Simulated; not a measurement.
**Pa₃Tl (antiAuCu3 structure)**

The computed numbers are results of PBEsol, scalar-relativistic (collinear spin) in a plane-wave PAW code at 420 eV, Γ-centred 8×8×8 mesh, 0.05 eV Gaussian smearing. The datasets are the program's generated set soft_2.

```cif
data_structure
_symmetry_space_group_name_H-M 'Pm-3m'
_symmetry_Int_Tables_number 221
_cell_length_a 4.5850
_cell_length_b 4.5850
_cell_length_c 4.5850
_cell_angle_alpha 90.000
_cell_angle_beta 90.000
_cell_angle_gamma 90.000
_cell_volume 96.38
loop_
_atom_site_label
_atom_site_type_symbol
_atom_site_symmetry_multiplicity
_atom_site_Wyckoff_symbol
_atom_site_fract_x
_atom_site_fract_y
_atom_site_fract_z
_atom_site_occupancy
Pa1 Pa 3 c 0.00000 0.50000 0.50000 1
Tl1 Tl 1 a 0.00000 0.00000 0.00000 1
```

This is a trial structure made by placing the elements on a prototype's sites, so it needn't be the stable form.

Magnetic state: non-magnetic, site spin moments none.

The cell above was scaled in volume, its shape and atoms being fixed by the lattice's symmetry. Energies are counted from the cell above.

Cell and atoms are those of this level's equilibrium.

```
V (Å³/atom)  ΔE (meV/atom)  P (GPa)
      23.13           13.7      4.8
      23.61            3.3      2.3
      24.10            0.0      0.0
      24.58            3.2     -2.0
      25.06           12.2     -3.8
```

(1) What do the points give for the equilibrium volume, the bulk modulus and its pressure derivative (third-order Birch–Murnaghan)?

Answer:

(1) V0 = 24.09 Å³/atom, B0 = 108 GPa, B0′ = 4.6.

B0·V0 = 107.5 GPa × 24.09 Å³ = 16.17 eV/atom sets the scale: near the minimum ΔE ≈ ½ B0 V0 x², with x = V/V0 − 1, and a pressure of 1.1 GPa squeezes the volume by about 1 %. At the ends of the curve: x = −4.0 % predicts 12.7 meV/atom and the run gives 13.7; x = +4.0 % predicts 13.1 meV/atom and the run gives 12.2. The lopsidedness is anharmonic: atoms resist being pushed together more than being pulled apart.

No spin–orbit coupling, a notable omission for heavy elements. The starting moments died out; a magnetic state reached from other starts isn't excluded. The run is a metal.

Cost: 5 of the runs behind this (inputs of 4 atoms) took 20 to 45 s of wall time each (median 20 s), on 4 threads (processor not recorded). Launch command: `dft run input.yaml --threads 4 --pin off --max-ram 4096MiB --backend cpu --events-out ev --progress --plain --runs-dir out`. The program was a development build.
